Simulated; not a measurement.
NaMgF3 (cubic perovskite, Pm-3m) at seven volumes, the unnamed program at the HSE06 level (PAW), scaled uniformly. One row is withheld.

```json
[
 {"V (Å³/atom)": "10.856", "P (GPa)": "8.72"},
 {"V (Å³/atom)": "11.214", "P (GPa)": "?"},
 {"V (Å³/atom)": "11.572", "P (GPa)": "2.43"},
 {"V (Å³/atom)": "11.930", "P (GPa)": "-0.02"},
 {"V (Å³/atom)": "12.288", "P (GPa)": "-2.12"},
 {"V (Å³/atom)": "12.646", "P (GPa)": "-3.90"},
 {"V (Å³/atom)": "13.004", "P (GPa)": "-5.43"}
]
```

**Question.** Fit the shown pressures and predict the withheld one.

**Answer.** P = (3/2)B₀(x^(7/2) − x^(5/2))[1 + (3/4)(B′ − 4)(x − 1)] with x = (V₀/V)^(2/3). Least squares on the six rows gives V₀ = 11.926 Å³/atom, B₀ = 75.6 GPa, B′ = 4.33. At V = 11.214, x = 1.0419 and P = 5.32 GPa. The run itself gave 5.33 GPa.

The first step of the workflow began from a Materials Project structure, measured or hypothetical; the Crystallography Open Database copy checked does not list it. COD files the formula under space group No. 62, so this cell is another polymorph or a model. Whether it is the stable phase at ambient conditions was not checked. Symmetry was held in the HSE06 relaxation; its stability against distortions is not shown here.

Potentials: the later of the program's two PAW sets.
